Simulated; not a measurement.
# What DFT gives for YbSe

```yaml
crystal:
  lattice:
    - [0.00000, 2.83606, 2.83606]
    - [2.83606, 0.00000, 2.83606]
    - [2.83606, 2.83606, 0.00000]
  atoms:
    - { symbol: Se, position: [0.50000, 0.50000, 0.50000] }
    - { symbol: Yb, position: [0.00000, 0.00000, 0.00000] }
```

The numbers come from plane-wave PAW DFT: r2SCAN, no spin polarisation, 500 eV, 7×7×7 Γ-centred k points, fermi-dirac occupations (width 0.1 eV). Nothing was relaxed.

Question: Is the cell too large or too small?

Answer: The pressure is 5.2 GPa (compression positive), so with the atoms held at these fractions the cell would first expand.

Question: What do density and ELF say about some of the short contacts?

Answer: Se–Yb at 2.84 Å: least valence density 0.25 e/Å³ and ELF 0.15 there. Both are smooth PAW fields, read partly inside the augmentation spheres.

Question: Metal or insulator?

Answer: It is a metal, with about 0.21 states/eV a cell as the mean within 0.25 eV of the Fermi level, mostly Yb f (51 %) and Yb d (38 %).

Question: Is it stable against the elements?

Answer: -2.24 eV an atom against the elements' usual phases (free molecules for gases, crystals otherwise, with no correction for O₂ or N₂), so it is bound against them; other compounds may still compete. Relaxing would lower it.

Question: Which element gives electrons and which takes them?

Answer: Bader charges in e: Yb +1.48, Se -1.48. In the mean Yb gives up most and Se takes most.

Origin: a known structure type with other elements, at an estimated volume, so it need not be a known compound. Caveats: no spin polarisation, so a magnetic state may lie lower; f levels without a U or exact exchange are poorly placed.

It took 11 s on 1 thread of Intel(R) Xeon(R) 6975P-C (Granite Rapids) (shared host), peak memory 0.49 GiB, starting from a saved density. The time holds forces, stress, Bader, DOS, bands, ELF.
